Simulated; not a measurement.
Problem. Monolayer Cr2CO2 (M2XT2 MXene (mixed sites)-type, P3m1 in the vacuum cell, 5 atoms) is relaxed with PBE (plane waves, PAW). What in-plane lattice and thickness result?

Solution. a = 2.791 Å; 4.59 Å between the outermost nuclei.

Electronic character: metallic. Work function: 7.49 from the upper, 6.40 eV from the lower vacuum level. Step of the vacuum level across the layer: 1.09 eV. Magnetic order: ferromagnetic. Net moment: 0.41 μB per atom.

The layer was typed in or built on a layer type; whether it exists free-standing was not checked. The cell was relaxed with PBE under the symmetry of its start; its stability against distortions is not shown here. Spin order of the final state: ferromagnetic, chosen from 2 collinear starts compared on coarse meshes (ties went to the first, and starts can fall back to one state), not a proven ground state. No Hubbard U is applied. The compound may be a true metal, but semilocal functionals without U, or a wrong spin order, can also close a gap.

Potentials: the later of the program's two PAW sets.
